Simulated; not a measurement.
Pt:
```xyz
1
Lattice="2.5871 0.0000 0.0000 0.0000 2.5871 0.0000 0.0000 0.0000 2.5871" Properties=species:S:1:pos:R:3 pbc="T T T"
Pt     0.0000     0.0000     0.0000
```

Relaxed with PBEsol. Special points in fractions of this cell's reciprocal vectors: Γ (0.000, 0.000, 0.000); X (0.000, 0.500, 0.000); M (0.500, 0.500, 0.000); R (0.500, 0.500, 0.500).

Q: List the band energies nearest the Fermi level at these points for PBEsol in a plane-wave PAW code.

A: In eV from the Fermi level; about four levels below and three above (degenerate sets whole), none deeper than 8.9 eV; … stands for higher levels left out; points with the same levels are listed once.

| k | below | above |
|---|---|---|
| Γ | -8.88 -6.05 -6.05 | … |
| X | -5.43 -1.99 -1.99 -0.77 | … |
| M | -6.23 -4.94 -1.57 -1.57 | 2.02 … |
| R | -5.16 -5.16 -5.16 | 2.18 2.18 … |

Space group Pm-3m (simple cubic). The cell is a constructed one: a structure type filled with these elements; neither database checked (COD, Materials Project) lists it. It is not the phase usual at ambient conditions (space group No. 225). The PBEsol relaxation kept the symmetry of its start; its stability against distortions is not shown here. The run is not spin-polarised. Spin–orbit coupling is left out wherever it is not named.

Potentials: the earlier of the program's two PAW sets. The files were generated under PBE; for other functionals the program regenerates the frozen cores, and for LDA and PBEsol the local potential too.
